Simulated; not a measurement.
Input:

Input:
```yaml
crystal:
  lattice:
    - [4.615727567, 0.0, 0.0]
    - [0.0, 4.615727567, 0.0]
    - [0.0, 0.0, 4.615727567]
  atoms:
    - { symbol: Y, position: [0.0, 0.0, 0.0] }
    - { symbol: In, position: [0.0, 0.5, 0.5] }
    - { symbol: In, position: [0.5, 0.0, 0.5] }
    - { symbol: In, position: [0.5, 0.5, 0.0] }
kpoints:
  mp_grid: { grid: [9, 9, 9] }
  band_path:
    path:
      - [[0.0, 0.0, 0.0], [0.0, 0.5, 0.0], [0.5, 0.5, 0.0], [0.0, 0.0, 0.0], [0.5, 0.5, 0.5], [0.0, 0.5, 0.0]]  # Γ-X-M-Γ-R-X
      - [[0.5, 0.5, 0.5], [0.5, 0.5, 0.0]]  # R-M
    npoints: 18
hamiltonian:
  xc: r2scan
  pseudopotentials: { kind: paw }
scf:
  n_extra_bands: 8
  convergence: { dr2_threshold: 0.0000000001 }
  occupations: { method: gaussian, width: 0.1 }
checkpoint: { write: metal.run }
output:
  forces: true
  stress: true
  eigenvalues: true
  cutoff_correction: 700 eV
  dos:
    e_range: [-15.0, 12.0]
    de: 0.05
    nscf_kmesh: { grid: [14, 14, 14] }
    projected: { site_lists: { cell: [In, Y] } }
```

Output (shortened):

```
Pseudopotential: Y, paw, valence charge 11
Pseudopotential: In, paw, valence charge 13
Functional definition: r2SCAN
Crystal: 4 atoms, lattice volume = 98.338 Å³
Basis set: ecut = 500 eV, 2517 PW (Γ), exchange–correlation on 144×144×144 points (64 copies of the dense FFT grid, shifted against one another)
Bands: 33, of which v1, the nominal top of the filled ones, is band 25 counted from 1 (24 counted from 0)
Symmetry: 48 space group operations
Space group: Pm-3m (ITA 221), of the structure as read, at distance tolerance 4.6e-5 Å
k-points: 35 of 729
SCF iter   1: F=—  HF=-20697.287448 eV  |F-HF|=—  |Δ(HF+E_count)|=         —  Δρ=7.84e-3  dr2=4.73e-2  dr2_τ=1.41e-2  ethr=1.77e-3  ⟨swp⟩=6.3  Hψ=4896  notcnv=0  defer=5
preconditioner: auto → Kerker (q_TF=auto, 2.437 Å⁻¹)
SCF iter   2: F=—  HF=-20697.337339 eV  |F-HF|=—  |Δ(HF+E_count)|=   4.99e-2  Δρ=3.95e-3  dr2=1.66e-2  dr2_τ=2.55e-4  ethr=9.46e-5  ⟨swp⟩=2.4  Hψ=2458  notcnv=0  defer=81
SCF iter   3: F=—  HF=-20697.335180 eV  |F-HF|=—  |Δ(HF+E_count)|=   2.16e-3  Δρ=9.20e-4  dr2=1.85e-3  dr2_τ=8.92e-5  ethr=3.31e-5  ⟨swp⟩=2.6  Hψ=1895  notcnv=0  defer=81
SCF iter   4: F=—  HF=-20697.335359 eV  |F-HF|=—  |Δ(HF+E_count)|=   1.79e-4  Δρ=3.58e-4  dr2=3.17e-4  dr2_τ=6.55e-6  ethr=3.70e-6  ⟨swp⟩=2.0  Hψ=1419  notcnv=0  defer=81
SCF iter   5: F=—  HF=-20697.335427 eV  |F-HF|=—  |Δ(HF+E_count)|=   6.81e-5  Δρ=7.86e-5  dr2=1.39e-5  dr2_τ=1.96e-7  ethr=6.34e-7  ⟨swp⟩=2.1  Hψ=1370  notcnv=0  defer=81
SCF iter   6: F=—  HF=-20697.335431 eV  |F-HF|=—  |Δ(HF+E_count)|=   3.92e-6  Δρ=3.15e-5  dr2=1.58e-6  dr2_τ=2.26e-8  ethr=2.77e-8  ⟨swp⟩=2.6  Hψ=1640  notcnv=0  defer=81
SCF iter   7: F=—  HF=-20697.335435 eV  |F-HF|=—  |Δ(HF+E_count)|=   4.38e-6  Δρ=9.81e-6  dr2=1.92e-7  dr2_τ=5.43e-9  ethr=3.16e-9  ⟨swp⟩=2.8  Hψ=1952  notcnv=0  defer=81
SCF iter   8: F=—  HF=-20697.335435 eV  |F-HF|=—  |Δ(HF+E_count)|=   1.40e-8  Δρ=1.66e-6  dr2=5.52e-9  dr2_τ=1.33e-10  ethr=3.83e-10  ⟨swp⟩=2.1  Hψ=1516  notcnv=0  defer=81
SCF iter  10: F=-20697.335435 eV  HF=-20697.335435 eV  |F-HF|=3.64e-12  |Δ(HF+E_count)|=  4.00e-11  Δρ=7.16e-8  dr2=5.16e-12  dr2_τ=5.96e-13  ethr=1.00e-12  ⟨swp⟩=10.2  Hψ=5399  notcnv=0
SCF 1 converged in 10 iterations: F = -20697.335435 eV  dr2 = 5.16e-12
NSCF: frozen V_eff on 110 k-points
NSCF: frozen V_eff on 120 k-points
SCF converged after 10 iterations
Free energy (F): -20697.335435 eV
Harris-Foulkes:  -20697.335435 eV  (|F-HF|=3.64e-12)
Internal energy: -20697.331603 eV  (E = F + TS)
E sigma→0 (E₀):  -20697.333519 eV
Entropy (-TS):   -0.003832 eV (-0.958 meV/atom)
Estimated correction to a cutoff of 700 eV: -0.002771 eV
Fermi energy:    11.692278 eV
--- Per-component energies (eV) ---
  E_band       = -146.475096
  E_kinetic    = 1034.152032
  E_local      = -3641.258831  (includes V_loc(G=0)·N_el)
  E_nonlocal   = 1149.263855
  E_hartree    = 1402.031375
  E_xc         = -773.728823
  E_vxc        = -547.005545  (∫ρ·V_xc dr)
  E_paw        = -15390.184279  (= ΣΔE_a)
  E_vpaw       = -980.800522  (= ΣTr[D̂ρ^β])
  E_aug_tail   = 0.000025  (compensation charges beyond the density's cutoff)
  E_vtau       = 35.111114  (kinetic-family band-sum trace: ∫τ·v_τ [+ j·A + Jᵃ·Aᵃ] dr)
  E_ewald      = -4480.349641
  E_core_change = 2.742684  (= ΣΔE_core)
  E_smearing   = -0.003832  (= −TS)
  E_closure    = 0.000000  (closes the sum)
  Σ components = -20697.335435   (vs F -20697.335435, Δ=0.00e0)
  [band-id]    e_kinetic+e_local+e_nonlocal+2·e_hartree+e_vxc+e_vpaw+e_augmentation_tail+e_vtau = -146.475123   (vs E_band -146.475096, Δ=-2.70e-5)
--- Forces (eV/Å), atoms counted from 1 ---
  atom   1  Y      0.00000000     0.00000000     0.00000000
  atom   2  In     0.00000000     0.00000000     0.00000000
  atom   3  In     0.00000000     0.00000000     0.00000000
  atom   4  In     0.00000000     0.00000000     0.00000000
  max |Σ_I F_I| component: 0.0 eV/Å
--- Stress (GPa, compression-positive) ---
       -0.001240       0.000000       0.000000
        0.000000      -0.001240       0.000000
        0.000000       0.000000      -0.001240
  P = ⅓ Tr σ = -0.0012 GPa (-0.012 kbar)
--- Band table (eV; the first three rows and the last of 35) ---
  k-point 0: bands = ["-32.7328", "-12.0997", "-12.0997", "-12.0997", "-3.7662", "-3.7662", "-3.7662", "-3.7616", "-3.5693", "-3.5693", "-3.4089", "-3.4089", "-3.4089", "-3.3196", "-3.3196", "-3.1473", "-3.1268", "-3.1268", "-3.1268", "1.8845", "8.7591", …
  k-point 1: bands = ["-32.7327", "-12.1045", "-12.1000", "-12.1000", "-3.7622", "-3.7494", "-3.7494", "-3.7485", "-3.5650", "-3.5569", "-3.4128", "-3.4068", "-3.4068", "-3.3291", "-3.3193", "-3.1567", "-3.1474", "-3.1474", "-3.1268", "1.9888", "7.9445", …
  k-point 2: bands = ["-32.7324", "-12.1165", "-12.1007", "-12.1007", "-3.7517", "-3.7120", "-3.7006", "-3.7006", "-3.5536", "-3.5222", "-3.4232", "-3.4020", "-3.4020", "-3.3569", "-3.3189", "-3.2052", "-3.2052", "-3.1835", "-3.1268", "2.2987", "6.7364", …
  k-point 34: bands = ["-32.7304", "-12.1245", "-12.1237", "-12.1237", "-3.6422", "-3.6330", "-3.6286", "-3.6286", "-3.5559", "-3.5559", "-3.5440", "-3.3996", "-3.3872", "-3.3872", "-3.3527", "-3.3527", "-3.1701", "-3.1701", "-3.1564", "6.0377", "6.5270", …
```

Cost: roughly 60 core-seconds on shared cores.

The first step of the workflow began from a Materials Project structure, measured or hypothetical; the Crystallography Open Database files this formula in space group No. 221, but the cells were not matched. Its standing as an ambient phase is unchecked. Symmetry was held in the r²SCAN relaxation; its stability against distortions is not shown here. The run is not spin-polarised. Scalar-relativistic: spin–orbit coupling is off unless named, which matters more the heavier the elements.

Potentials: the later of the program's two PAW sets.

The program is a plane-wave DFT code.
